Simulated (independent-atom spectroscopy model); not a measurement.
**X-ray reflectivity of Si₃N₄ / SrTiO₃**

Model calculation of the specular X-ray reflectivity by Parratt recursion with Névot-Croce roughness and Henke factors; no beam divergence or background; θ is the grazing angle of incidence, not 2θ. Photon energy 17479.3 eV; layers from the top.

```
 layer  density (g/cm³)  thickness (nm)  roughness of its top (nm)
 Si₃N₄             2.92               3                       0.42
SrTiO₃             5.12       substrate                       0.76
```

| θ (°) | log₁₀ R |
| --- | --- |
| 0.1 | -0.02 |
| 0.15 | -0.57 |
| 0.2 | -1.75 |
| 0.25 | -2.52 |
| 0.3 | -3.23 |
| 0.35 | -3.80 |
| 0.4 | -3.96 |
| 0.45 | -3.95 |
| 0.5 | -3.96 |
| 0.55 | -4.04 |
| 0.6 | -4.16 |
| 0.65 | -4.32 |
| 0.7 | -4.51 |
| 0.75 | -4.72 |
| 0.8 | -4.95 |
| 0.85 | -5.18 |
| 0.9 | -5.40 |
| 0.95 | -5.60 |
| 1 | -5.77 |
| 1.05 | -5.92 |
| 1.1 | -6.06 |
| 1.15 | -6.19 |
| 1.2 | -6.34 |
| 1.25 | -6.48 |
| 1.3 | -6.64 |
| 1.35 | -6.81 |
| 1.4 | -6.97 |
| 1.45 | -7.14 |
| 1.5 | -7.31 |
| 1.55 | -7.49 |
| 1.6 | -7.66 |
| 1.65 | -7.83 |
| 1.7 | -8.01 |
| 1.75 | -8.18 |
| 1.8 | -8.36 |
| 1.85 | -8.54 |
| 1.9 | -8.72 |
| 1.95 | -8.91 |

The reflectivity stays below one half from 0.15° on. Away from its ends the grid shows no minima deeper than 0.02 in log₁₀ R, and log₁₀ R is -8.9 at 1.95°.
